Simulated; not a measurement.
Given:

V₂O₃:
```cif
data_O6V4
_chemical_formula_sum 'V4 O6'
_space_group_name_H-M_alt 'P 1'
_space_group_IT_number 1
_cell_length_a 5.48626
_cell_length_b 5.48626
_cell_length_c 5.48626
_cell_angle_alpha 51.589
_cell_angle_beta 51.589
_cell_angle_gamma 51.589
loop_
_space_group_symop_operation_xyz
  'x, y, z'
loop_
_atom_site_label
_atom_site_type_symbol
_atom_site_fract_x
_atom_site_fract_y
_atom_site_fract_z
_atom_site_occupancy
V1 V 0.16027 0.16027 0.16027 1
V2 V 0.83973 0.83973 0.83973 1
V3 V 0.33973 0.33973 0.33973 1
V4 V 0.66027 0.66027 0.66027 1
O1 O 0.57567 0.25000 0.92433 1
O2 O 0.42433 0.75000 0.07567 1
O3 O 0.75000 0.07567 0.42433 1
O4 O 0.25000 0.92433 0.57567 1
O5 O 0.07567 0.42433 0.75000 1
O6 O 0.92433 0.57567 0.25000 1
```
The run is spin-polarised.

This is the PBEsol-relaxed structure.

### Question
All from PBEsol (plane waves, PAW), unless another level is named. Predict the magnetic order.

### Answer
ferromagnetic.

### Question
And the Bader charges?

### Answer
V +1.78, O -1.19 e.

Space group R-3c (corundum). The cell was relaxed with PBEsol under the symmetry of its start. The final state is ferromagnetic, chosen from 5 collinear starts compared on coarse meshes (ties went to the first, and starts can fall back to one state), not a proven ground state. No Hubbard U is applied.

Potentials: the later of the program's two PAW sets.
